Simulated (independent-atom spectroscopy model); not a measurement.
# X-ray reflectivity of In / In₂O₃ / Si

Model calculation of the specular X-ray reflectivity by Parratt recursion with Névot-Croce roughness and Henke factors; no beam divergence or background; θ is the grazing angle of incidence, not 2θ. Photon energy 17479.3 eV; layers from the top.

```tsv
layer	density (g/cm³)	thickness (nm)	roughness of its top (nm)
In	7.2	2.1	0.21
In₂O₃	6.41	4.42	0.53
Si	2.33	substrate	0.51
```

(θ (°), log₁₀ R): (0.100, -0.02), (0.150, -0.42), (0.200, -0.86), (0.250, -1.44), (0.300, -2.22), (0.350, -2.96), (0.400, -2.73), (0.450, -2.65), (0.500, -2.79), (0.550, -3.11), (0.600, -3.59), (0.650, -3.97), (0.700, -3.85), (0.750, -3.76), (0.800, -3.84), (0.850, -4.07), (0.900, -4.41), (0.950, -4.64), (1.000, -4.61), (1.050, -4.55), (1.100, -4.60), (1.150, -4.75), (1.200, -4.95), (1.250, -5.10), (1.300, -5.14), (1.350, -5.16), (1.400, -5.21), (1.450, -5.32), (1.500, -5.45), (1.550, -5.57), (1.600, -5.64), (1.650, -5.70), (1.700, -5.76), (1.750, -5.85), (1.800, -5.95), (1.850, -6.04), (1.900, -6.12), (1.950, -6.19), (2.000, -6.27), (2.050, -6.35), (2.100, -6.43), (2.150, -6.51), (2.200, -6.59), (2.250, -6.67), (2.300, -6.75), (2.350, -6.83), (2.400, -6.91), (2.450, -6.99), (2.500, -7.07), (2.550, -7.15), (2.600, -7.23), (2.650, -7.31), (2.700, -7.39), (2.750, -7.48), (2.800, -7.56), (2.850, -7.64), (2.900, -7.72), (2.950, -7.81), (3.000, -7.89), (3.050, -7.97)

The reflectivity stays below one half from 0.15° on. Away from its ends the grid shows 3 minima deeper than 0.02 in log₁₀ R, and log₁₀ R is -8.0 at 3.05°.
